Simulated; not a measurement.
Here is the system:

FeP:
```cif
data_Fe4P4
_chemical_formula_sum 'Fe4 P4'
_space_group_name_H-M_alt 'P 1'
_space_group_IT_number 1
_cell_length_a 3.05722
_cell_length_b 5.16470
_cell_length_c 5.74287
_cell_angle_alpha 90.000
_cell_angle_beta 90.000
_cell_angle_gamma 90.000
loop_
_space_group_symop_operation_xyz
  'x, y, z'
loop_
_atom_site_label
_atom_site_type_symbol
_atom_site_fract_x
_atom_site_fract_y
_atom_site_fract_z
_atom_site_occupancy
Fe1 Fe 0.50000 0.74981 0.79783 1
Fe2 Fe 0.00000 0.25019 0.29783 1
Fe3 Fe 0.50000 0.24981 0.70217 1
Fe4 Fe 0.00000 0.75019 0.20217 1
P1 P 0.50000 0.55762 0.43183 1
P2 P 0.00000 0.44238 0.93183 1
P3 P 0.50000 0.05762 0.06817 1
P4 P 0.00000 0.94238 0.56817 1
```
The run is spin-polarised.

This is the r²SCAN-relaxed structure.

Q: All from plane-wave PAW r²SCAN, unless another level is named. Predict the magnetic order.

A: antiferromagnetic.

Space group Pnma. The workflow started from an entry of the Crystallography Open Database (COD), which files this formula under 2 space groups. Whether it is the stable phase at ambient conditions was not checked. The cell was relaxed with r²SCAN under the symmetry of its start, as lowered by the spin order; its stability against distortions is not shown here. The final state is antiferromagnetic, chosen from 3 collinear starts compared on coarse meshes (ties went to the first, and starts can fall back to one state), not a proven ground state. Other orbital occupations within this spin state were not tried. For itinerant 3d metals, meta-GGAs of the SCAN family and hybrids are commonly reported to give too large moments.

Potentials: the later of the program's two PAW sets.
